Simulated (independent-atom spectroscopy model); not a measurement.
# Electron backscattering and penetration of LaHg₂

Material: LaHg₂, density 11.575 g/cm³ (from a cell in the Crystallography Open Database). Simulated by single-scattering Monte Carlo in a thick homogeneous target (6000 tracks per energy, so values carry statistical noise): Dirac partial-wave elastic cross sections of free atoms and continuous slowing down by the Joy-Luo formula, without straggling or secondary electrons. Tracks are followed down to 3 % of the beam energy or 100 eV, whichever is larger.

Beam tilt 45° from the normal.

| beam (keV) | backscatter coefficient | mean exit energy / beam energy | depth holding 99 % of tracks (nm) | median deposition depth (nm) | radius holding 90 % of exits (nm) |
| --- | --- | --- | --- | --- | --- |
| 2 | 0.51 | 0.74 | 32 | 7.7 | 17 |
| 7 | 0.54 | 0.78 | 170 | 44 | 92 |
| 20 | 0.56 | 0.81 | 820 | 220 | 440 |

Run: 0.58 s of CPU time on 1 thread of Intel(R) Xeon(R) Processor @ 2.60GHz (shared host), peak memory 0.87 GiB.
